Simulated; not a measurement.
Phonons of a relaxed structure of Li by density-functional perturbation theory (low response-accuracy setting, no LO–TO term) at Γ and zone-boundary points with q components 0 or ½ of the primitive reciprocal vectors. The numbers are results of r2SCAN (plane waves to 500 eV, PAW, scalar-relativistic), not measurements. Γ-centred k-mesh 20×20×20, Fermi–Dirac smearing 0.05 eV. The values are rounded to 5 cm⁻¹; in metals and narrow-gap cells they move by 10 % and more with mesh and smearing.

```
CELL_PARAMETERS angstrom
     -1.73845     1.73845     1.73738
      1.73845    -1.73845     1.73738
      1.73845     1.73845    -1.73738
ATOMIC_POSITIONS crystal
  Li 0.00000 0.00000 0.00000
```

Space group Im-3m (No. 229), bcc (W type).

```
q          wavenumbers (cm⁻¹; i marks imaginary)
---------  -------------------------------------
Γ                                         0 (×3)
(½, 0, 0)                           50, 185, 325
(½, ½, 0)                           50, 185, 325
(½, ½, ½)                               330 (×3)
```

No instability shows at these points (nothing beyond 15i cm⁻¹, the threshold used here). Other wavevectors were not sampled, so this does not prove stability.

No spin polarisation in the result.
